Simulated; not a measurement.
The relaxed structure here is a generated cell of SnO: the first start was made by placing the elements on the sites of a structure type, and the end was not matched to a known phase here, so it may be hypothetical. Known forms of SnO include space group No. 129.

One stationary structure of SnO. Space group Pmma (No. 51). Method: PBEsol (plane waves to 420 eV, PAW, scalar-relativistic).

```cif
data_O4Sn4
_chemical_formula_sum 'Sn4 O4'
_space_group_name_H-M_alt 'Pmma'
_space_group_IT_number 51
_space_group_name_Hall '-P 2a 2a'
_cell_length_a 6.00919
_cell_length_b 5.89111
_cell_length_c 3.50997
_cell_angle_alpha 90.000
_cell_angle_beta 90.000
_cell_angle_gamma 90.000
loop_
_atom_site_label
_atom_site_type_symbol
_atom_site_symmetry_multiplicity
_atom_site_Wyckoff_symbol
_atom_site_fract_x
_atom_site_fract_y
_atom_site_fract_z
_atom_site_occupancy
Sn1 Sn 2 c 0.00000 0.00000 0.50000 1
Sn2 Sn 2 f 0.25000 0.50000 0.21747 1
O1 O 4 g 0.00000 0.25252 0.00000 1
```

For SnO, the volume per atom is 15.53 Å³, the density is 7.20 g/cm³ and the band gap comes out as zero (metallic). The density of states at the Fermi level is about 0.092 states/eV/atom (0.05 eV Fermi–Dirac broadening, 8×8×13 k-mesh) and the shortest distances is O–Sn 2.23 Å; O–O 2.92 Å; Sn–Sn 3.00 Å. The k-mesh is 8×8×13.

Band energies at high-symmetry points (eV from the Fermi level; labels of this space group; no spin-orbit coupling), from −5 eV up to 4.1 eV:

| point | energies |
|---|---|
| Γ | -4.50 -4.37 -3.53 -3.26 -3.01 -3.00 -2.96 -2.30 -2.14 -1.72 -0.07 0.05 0.12 |
| X | -4.34 -4.34 -4.31 -4.31 -3.21 -3.21 -3.12 -3.12 -3.01 -3.01 -0.36 -0.36 1.74 1.74 3.46 3.46 |
| S | -4.93 -4.93 -4.80 -4.80 -3.90 -3.90 -3.28 -3.28 -1.46 -1.46 -1.35 -1.35 3.26 3.26 3.44 3.44 |
| Y | -4.33 -3.82 -3.74 -3.52 -2.79 -2.62 -2.61 -2.57 -0.77 -0.04 0.16 1.77 3.73 |
| Z | -4.81 -4.49 -3.56 -3.14 -3.05 -2.93 -2.56 -2.34 -0.61 0.25 0.42 0.83 2.28 3.24 3.96 |
| U | -3.62 -3.62 -2.76 -2.76 -2.56 -2.56 -0.82 -0.82 1.83 1.83 3.87 3.87 |
| R | -4.97 -4.97 -4.00 -4.00 -3.95 -3.95 -1.01 -1.01 -1.00 -1.00 2.76 2.76 3.10 3.10 |
| T | -4.51 -4.46 -2.73 -2.43 -2.19 -1.61 -1.08 -0.96 1.30 2.11 2.82 3.04 3.82 |

No spin polarisation in the result.

The run could not lose the symmetry of its start: the end is stationary, and may be a saddle point rather than a minimum.

It was reached from a disturbed copy of a P4₂/mmc (No. 131) cell, against which it lies -0.06 eV/atom.
